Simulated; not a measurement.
Starting cell, HgS (zinc blende):

```xyz
4
Lattice="0.0000 5.9918 5.9918 2.9959 0.0000 2.9959 2.9959 2.9959 0.0000" Properties=species:S:1:pos:R:3 pbc="T T T"
S      1.4979     1.4979     1.4979
S      1.4979     4.4938     4.4938
Hg     0.0000     0.0000     0.0000
Hg     2.9959     5.9918     2.9959
```

The atoms are displaced by Q × the pattern below (from a DFPT mode at L = (0.5, 0.0, 0.0), largest move 1; Q in Å), at fixed cell. (q is in reciprocal vectors of the primitive cell; the cell shown is doubled to hold the pattern.)

```csv
atom,x,y,z
S1,0.577,-0.577,-0.577
S2,-0.577,0.577,0.577
Hg3,0.024,-0.024,-0.024
Hg4,-0.024,0.024,0.024
```

These are PBE (plane waves to 420 eV, PAW, scalar-relativistic) values and carry that method's errors. k mesh 5×10×10 (Γ-centred), Fermi-Dirac smearing 0.05 eV. E stands for the smeared free energy. With partly filled bands, energies and forces of such displacements shift with the k mesh and the smearing. At this level the bands of HgS touch or barely overlap. HgS was relaxed with its symmetry unable to fall. Spin-orbit coupling is left out, though Hg is heavy. The zero of ΔE is the undisplaced structure. The last digit holds for this mesh only.

```csv
Q (Å),ΔE (meV/cell)
-0.1000,84.7
-0.0833,58.7
-0.0667,withheld
-0.0500,21.1
-0.0333,9.4
-0.0167,2.3
0.0000,0.0
0.0167,2.3
0.0333,9.4
0.0500,21.1
0.0667,withheld
0.0833,58.7
0.1000,84.7
```

Question: Fit an even polynomial form (powers 2, 4) to the given rows and predict ΔE at Q = 0.0667.

Answer: Least squares on the 11 given rows: ΔE = (8437)·Q² + (3328)·Q⁴, in meV/cell with Q in Å; root-mean-square residual 0.03 meV/cell. At 0.0667 the fit gives 37.6 meV/cell; the calculation gives 37.5 meV/cell, so the interpolation is off by 0.1 (+0.3 %). The quadratic term alone would give 37.5 meV/cell.

(For displaced atoms, the force is minus the slope of the energy, and its curvature is a force constant, which sets phonon frequencies.)
